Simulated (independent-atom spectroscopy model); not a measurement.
X-ray reflectivity of WSe₂ / SrTiO₃

Simulated: specular X-ray reflectivity by Parratt recursion with Névot-Croce roughness and Henke factors; no beam divergence or background; θ is the grazing angle of incidence, not 2θ. Photon energy 17479.3 eV; layers from the top.

| layer | density (g/cm³) | thickness (nm) | roughness of its top (nm) |
| --- | --- | --- | --- |
| WSe₂ | 8.67 | 16.1 | 0.29 |
| SrTiO₃ | 5.12 | substrate | 0.74 |

(θ (°), log₁₀ R): (0.080, -0.04), (0.110, -0.05), (0.140, -0.09), (0.170, -0.21), (0.200, -0.78), (0.230, -1.44), (0.260, -1.40), (0.290, -1.91), (0.320, -2.29), (0.350, -2.13), (0.380, -2.32), (0.410, -2.79), (0.440, -2.82), (0.470, -2.73), (0.500, -2.94), (0.530, -3.29), (0.560, -3.28), (0.590, -3.23), (0.620, -3.40), (0.650, -3.67), (0.680, -3.68), (0.710, -3.65), (0.740, -3.79), (0.770, -3.99), (0.800, -4.04), (0.830, -4.03), (0.860, -4.13), (0.890, -4.29), (0.920, -4.35), (0.950, -4.37), (0.980, -4.45), (1.010, -4.57), (1.040, -4.64), (1.070, -4.68), (1.100, -4.74), (1.130, -4.84), (1.160, -4.92), (1.190, -4.97), (1.220, -5.03), (1.250, -5.11), (1.280, -5.19), (1.310, -5.25), (1.340, -5.31), (1.370, -5.38), (1.400, -5.45), (1.430, -5.52), (1.460, -5.58), (1.490, -5.65), (1.520, -5.72), (1.550, -5.78), (1.580, -5.85), (1.610, -5.91), (1.640, -5.98), (1.670, -6.05), (1.700, -6.11), (1.730, -6.18), (1.760, -6.25), (1.790, -6.31), (1.820, -6.38), (1.850, -6.45)

The reflectivity stays below one half from 0.2° on. Away from its ends the grid shows 5 minima deeper than 0.02 in log₁₀ R, and log₁₀ R is -6.4 at 1.85°.
